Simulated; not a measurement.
A geometry of Ni away from equilibrium: step 18 of the relaxation of a generated cell, Ni built in the AFLOW prototype A_tI8_139_h (as in C). All values below come from r2SCAN (plane waves to 500 eV, PAW, scalar-relativistic). Γ-centred k-mesh 12×12×12 on the run's cell (coarser than for final values), Fermi–Dirac smearing 0.05 eV.

```xyz
4
Lattice="-2.3475 2.3475 2.1399 2.3475 -2.3475 2.1399 2.3475 2.3475 -2.1399" Properties=species:S:1:pos:R:3:forces:R:3 pbc="T T T" free_energy=-23377.747 pressure_GPa=10.5
Ni     1.1738     1.1738     0.0000   -0.0001   -0.0001    0.0000
Ni    -1.1737     1.1737     2.1399   -0.0001    0.0001    0.0000
Ni     1.1737    -1.1737     2.1399    0.0001   -0.0001    0.0000
Ni     1.1737     1.1737     2.1399    0.0001    0.0001    0.0000
```

Positions in Å, forces in eV/Å, free energy of the cell in eV (comparable only within this code, potentials and settings). Largest force: all forces are below 0.005 eV/Å; the geometry lies 0.08 eV/atom above the end of its relaxation.

Spin-polarised start, with parallel moments on Ni.

Spin state at the end of the relaxation (simple cubic, Pm-3m), not at the step shown: ferromagnetic (net 0.84 μB/atom), from parallel starting moments; other spin orders were not run from this start. r2SCAN tends to overstate moments in metals.

The run could not lower the symmetry of its start; a shaken copy of this end point relaxes with r2SCAN to Fm-3m (No. 225), 0.79 eV/atom lower.

The end of the path is a generated cell of Ni: the first start was made by placing the elements on the sites of a structure type, and the end was not matched to a known phase here, so it may be hypothetical. Known forms of Ni include space group No. 225.
